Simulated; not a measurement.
GdBRh3:
```yaml
crystal:
  lattice:
    - [4.19333, 0.00000, 0.00000]
    - [0.00000, 4.19333, 0.00000]
    - [0.00000, 0.00000, 4.19333]
  atoms:
    - { symbol: Rh, position: [0.00000, 0.50000, 0.50000], spin: -0.3 }
    - { symbol: Rh, position: [0.50000, 0.00000, 0.50000], spin: -0.3 }
    - { symbol: Rh, position: [0.50000, 0.50000, 0.00000], spin: -0.3 }
    - { symbol: B, position: [0.50000, 0.50000, 0.50000], spin: 0.1 }
    - { symbol: Gd, position: [0.00000, 0.00000, 0.00000], spin: 7.2 }
```

Relaxed with r²SCAN. Special points in fractions of this cell's reciprocal vectors: Γ (0.000, 0.000, 0.000); X (0.000, 0.500, 0.000); M (0.500, 0.500, 0.000); R (0.500, 0.500, 0.500).

Problem. List the band energies nearest the Fermi level at these points for r²SCAN (plane waves, PAW).

Solution. In eV from the Fermi level; about four levels below and three above (degenerate sets whole), none deeper than 8.9 eV; points with the same levels are listed once.

```
k                            below                above
---  -----------------------------  -------------------
Γ ↑  -1.26 -1.26 -0.67 -0.67 -0.67  0.47 0.58 0.58 0.58
X ↑        -1.30 -1.07 -1.07 -0.59       0.58 1.94 1.94
M ↑        -1.29 -0.90 -0.82 -0.78  1.85 1.85 3.15 3.15
R ↑  -2.29 -2.29 -2.29 -1.39 -1.39       0.36 0.36 0.36
Γ ↓        -0.60 -0.60 -0.60 -0.02       0.04 0.04 0.04
X ↓        -1.56 -1.41 -1.41 -1.02       0.04 2.00 2.00
M ↓        -1.70 -1.39 -1.25 -0.27  1.51 1.51 2.83 2.83
R ↓  -1.47 -1.47 -0.15 -0.15 -0.15       2.13 2.13 2.13
```

Space group Pm-3m (cubic perovskite). The workflow started from an entry of the Crystallography Open Database (COD). Its standing as an ambient phase is unchecked. The r²SCAN relaxation kept the symmetry of its start; its stability against distortions is not shown here. Magnetic state: Gd moments parallel to each other, with small opposite moments on Rh; the only order shown, not a proven ground state. Caveat: open 4f shells can settle in a state that is not the lowest. Other orbital occupations within this spin state were not tried. No Hubbard U is applied. Spin–orbit coupling is left out wherever it is not named.

Potentials: the later of the program's two PAW sets.
